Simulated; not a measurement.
**Relaxation: ZrB$_{2}$**

The command:

```bash
dft run input.yaml --threads 2 --pin off --max-ram 3584MiB --backend cpu --events-out ev --progress --plain --runs-dir out
```

input.yaml:

```yaml
crystal:
  lattice:
    - [0.0, 3.312271, 0.0]
    - [5.346572, -1.656135, 0.0]
    - [0.0, 0.0, -3.419252]
  atoms:
    - { symbol: B, position: [0.0, 0.0, 0.0] }
    - { symbol: B, position: [0.176, 0.352, 0.5] }
    - { symbol: B, position: [0.824, 0.648, 0.5] }
    - { symbol: B, position: [0.5, 0.0, 0.5] }
    - { symbol: Zr, position: [0.351, 0.702, 0.0] }
    - { symbol: Zr, position: [0.649, 0.298, 0.0] }
  symmetry: { tolerance: 0.0003 }
kpoints:
  mp_grid: { grid: [6, 6, 5], shift: [0, 0, 0] }
magnetization:
  spin_polarized: false
scf:
  occupations: { method: fermi_dirac }
  lower_state_search: "off"
hamiltonian:
  pseudopotentials: { kind: paw }
  xc: r2scan
basis:
  ecutwfc: 500
  fft_grid_basis: typed
relax:
  max_steps: 60
  cell: { p_target: 0.0 }
  f_tol: 0.03
output:
  forces: true
  stress: true
  eigenvalues: true
  bader: true
  populations: true
  elf: true
  write_potential: true
  volumetric_format: npy
  dos:
    e_range: [-12, 8]
    de: 0.05
    projected: { site_lists: { B: [B], Zr: [Zr] } }
checkpoint:
  read: saved_state
```

Origin of the cell: a known structure type with other elements, at an estimated volume, so it need not be a known compound.

The smearing width isn't typed, so it takes its default of 0.1 eV.

The saved state is a converged single point of the same cell.

Steps («new basis» is an SCF on plane waves selected anew at the same cell):

```json
{"step": "1", "ΔF (meV/atom)": "0.0", "max force component (eV/Å)": "2.030", "P (GPa)": "31.07", "volume (Å³)": "60.55", "SCF iterations": "5", "step was": "accepted"}
{"step": "2", "ΔF (meV/atom)": "-158.1", "max force component (eV/Å)": "0.922", "P (GPa)": "6.94", "volume (Å³)": "67.66", "SCF iterations": "7", "step was": "accepted"}
{"step": "3", "ΔF (meV/atom)": "-200.5", "max force component (eV/Å)": "1.335", "P (GPa)": "1.16", "volume (Å³)": "69.89", "SCF iterations": "6", "step was": "accepted"}
{"step": "4", "ΔF (meV/atom)": "-320.7", "max force component (eV/Å)": "1.713", "P (GPa)": "-4.39", "volume (Å³)": "72.41", "SCF iterations": "6", "step was": "accepted"}
{"step": "5", "ΔF (meV/atom)": "-450.5", "max force component (eV/Å)": "0.840", "P (GPa)": "-6.03", "volume (Å³)": "74.04", "SCF iterations": "7", "step was": "accepted"}
{"step": "6", "ΔF (meV/atom)": "-533.9", "max force component (eV/Å)": "0.668", "P (GPa)": "0.34", "volume (Å³)": "72.25", "SCF iterations": "7", "step was": "accepted"}
{"step": "7", "ΔF (meV/atom)": "-567.0", "max force component (eV/Å)": "0.368", "P (GPa)": "1.63", "volume (Å³)": "70.88", "SCF iterations": "6", "step was": "accepted"}
{"step": "8", "ΔF (meV/atom)": "-569.6", "max force component (eV/Å)": "0.198", "P (GPa)": "0.40", "volume (Å³)": "71.06", "SCF iterations": "6", "step was": "accepted"}
{"step": "9", "ΔF (meV/atom)": "-569.7", "max force component (eV/Å)": "0.045", "P (GPa)": "-1.58", "volume (Å³)": "71.96", "SCF iterations": "6", "step was": "accepted"}
{"step": "10", "ΔF (meV/atom)": "-570.4", "max force component (eV/Å)": "0.013", "P (GPa)": "-0.03", "volume (Å³)": "71.32", "SCF iterations": "5", "step was": "accepted"}
{"step": "11", "ΔF (meV/atom)": "-570.4", "max force component (eV/Å)": "0.001", "P (GPa)": "-0.01", "volume (Å³)": "71.31", "SCF iterations": "5", "step was": "accepted"}
{"step": "12", "ΔF (meV/atom)": "-575.3", "max force component (eV/Å)": "0.003", "P (GPa)": "0.33", "volume (Å³)": "71.31", "SCF iterations": "7", "step was": "new basis"}
{"step": "13", "ΔF (meV/atom)": "-575.4", "max force component (eV/Å)": "0.004", "P (GPa)": "0.04", "volume (Å³)": "71.39", "SCF iterations": "5", "step was": "accepted"}
{"step": "14", "ΔF (meV/atom)": "-575.4", "max force component (eV/Å)": "0.000", "P (GPa)": "0.00", "volume (Å³)": "71.41", "SCF iterations": "5", "step was": "accepted"}
{"step": "15", "ΔF (meV/atom)": "-575.4", "max force component (eV/Å)": "0.000", "P (GPa)": "0.00", "volume (Å³)": "71.41", "SCF iterations": "3", "step was": "new basis"}
```

Before:

Space group Cmmm (No. 65); the run's cell has a = 3.312 Å, b = 5.597 Å, c = 3.419 Å, α = 90.00°, β = 90.00°, γ = 107.21°. Shortest distances: B–B 2.29 Å, B–Zr 2.30 Å, Zr–Zr 2.72 Å.

After:

Space group Cmmm (No. 65); the run's cell has a = 3.138 Å, b = 7.049 Å, c = 3.312 Å, α = 90.00°, β = 90.00°, γ = 102.86°. Shortest distances: B–B 1.65 Å, B–Zr 2.43 Å, Zr–Zr 3.14 Å.

```yaml
crystal:
  lattice:
    - [0.00000, 3.13761, 0.00000]
    - [6.87205, -1.56880, 0.00000]
    - [0.00000, 0.00000, -3.31165]
  atoms:
    - { symbol: B, position: [0.00000, 0.00000, 0.00000] }
    - { symbol: B, position: [0.23108, 0.46215, 0.50000] }
    - { symbol: B, position: [0.76892, 0.53785, 0.50000] }
    - { symbol: B, position: [0.50000, 0.00000, 0.50000] }
    - { symbol: Zr, position: [0.36534, 0.73067, 0.00000] }
    - { symbol: Zr, position: [0.63466, 0.26933, 0.00000] }
```

- Free energy lowered by: 575.4 meV/atom
- Volume change: 17.92 %
- Final pressure: 0.00 GPa
- Relaxation steps listed: 15

Caveats: no dispersion correction, so spacings can come out too large where layers or molecules are weakly bound; no moments, though an odd count or open d shells may carry them; the k mesh is coarse if the cell is a metal; the relaxation held the start's symmetry, so the end may be a saddle point.

The run took 130 s of wall time on 2 CPU thread(s) of a shared host, from a saved density.
